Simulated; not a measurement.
The relaxed structure here is a generated cell of NbP: the first start was made by placing the elements on the sites of a structure type, and the end was not matched to a known phase here, so it may be hypothetical.

A relaxed structure of NbP. Calculation: PBE (plane waves to 420 eV, PAW, scalar-relativistic).

```
CELL_PARAMETERS angstrom
      9.67504     0.00000     0.00000
      0.00000     1.77886     4.25021
      0.00000    -1.77886     4.25021
ATOMIC_POSITIONS crystal
  Nb 0.74656 0.18419 0.18419
  Nb 0.25344 0.18419 0.18419
  Nb 0.50000 0.87001 0.87001
  Nb 0.00000 0.76060 0.76060
  P  0.76497 0.88449 0.88449
  P  0.23503 0.88449 0.88449
  P  0.50000 0.16732 0.16732
  P  0.00000 0.06298 0.06298
```

Question: Determine the symmetry and give the standard cell with its independent sites.

Answer: Space group Amm2 (No. 38); a = 9.675 Å, b = 3.558 Å, c = 8.500 Å, α = β = γ = 90.00°

```tsv
atom	site	symmetry	x	y	z
Nb	4c	.m.	0.2534	0.0000	0.1842
Nb	2b	mm2	0.5000	0.5000	0.3700
Nb	2a	mm2	0.0000	0.0000	0.7606
P	4c	.m.	0.2350	0.0000	0.8845
P	2b	mm2	0.5000	0.5000	0.6673
P	2a	mm2	0.0000	0.0000	0.0630
```

Question: Give the shortest distances between elements (the closest pairs, up to four, under 3.6 Å).

Answer: Nb–P 2.39 Å; P–P 2.73 Å; Nb–Nb 3.10 Å.

- Volume per atom = 18.29 Å³
- Density = 5.62 g/cm³
- Band gap = zero (metallic)
- Density of states at the Fermi level = about 0.60 states/eV/atom (0.05 eV Fermi–Dirac broadening, 5×14×14 k-mesh)

The calculation was run without spin polarisation, so magnetism was not tested.

It was reached from a disturbed copy of a Cmcm (No. 63) cell, against which it lies -0.01 eV/atom.
